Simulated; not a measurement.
## Li3Pb and its competing phases

The calculation used DFT PBE, scalar-relativistic, plane waves, PAW. Settings: cutoff 420 eV, Γ-centred meshes spaced at most about 0.3 Å⁻¹, and about 0.25 Å⁻¹ or finer for metals (2π included), Gaussian smearing. No spin polarisation.

The zero of energy is the elements' standard structures at the same level; no fitted shifts are applied.

Temperature and zero-point effects are left out. These runs have no spin–orbit coupling, which can matter for Pb.

The competitors are the elements and 5 reference phases of this chemical system (from databases or known types: Li3Pb, Li7Pb2, Li8Pb3, LiPb, LiPb3), relaxed at the same level; some compounds that the Crystallography Open Database lists (Li10Pb3) aren't among them, so the margin is a lower bound.

The candidate was reached from: random cell.

```
CELL_PARAMETERS angstrom
5.37106 0.00000 0.00000
0.00000 5.37106 0.00000
0.00000 0.00000 5.37106
ATOMIC_POSITIONS crystal
Li 0.25000 0.50000 0.00000
Li 0.75000 0.50000 0.00000
Li 0.00000 0.25000 0.50000
Li 0.00000 0.75000 0.50000
Li 0.50000 0.00000 0.25000
Li 0.50000 0.00000 0.75000
Pb 0.00000 0.00000 0.00000
Pb 0.50000 0.50000 0.50000
```

**Question.** Where does it stand against these competitors?

**Answer.** Not the lowest form: another structure of the same formula lies lower. Its formation energy is -0.278 eV/atom. The lowest competing phase at this composition is this:

```csv
phase,space group,source,share of atoms,ΔE_f (eV/atom)
Li3Pb,Fm-3m (No. 225),COD,1.0000,-0.329
```

The candidate lies 51 meV/atom above this phase (52 meV/atom from unrounded values). Its margin to the true hull is at least that. The candidate matches no cell in the subsets of the Crystallography Open Database and the Materials Project at hand. It is metastable at best. Shaken at random and relaxed again it fell by 12 meV/atom, so it probably isn't a firm minimum. It has the A15 type.
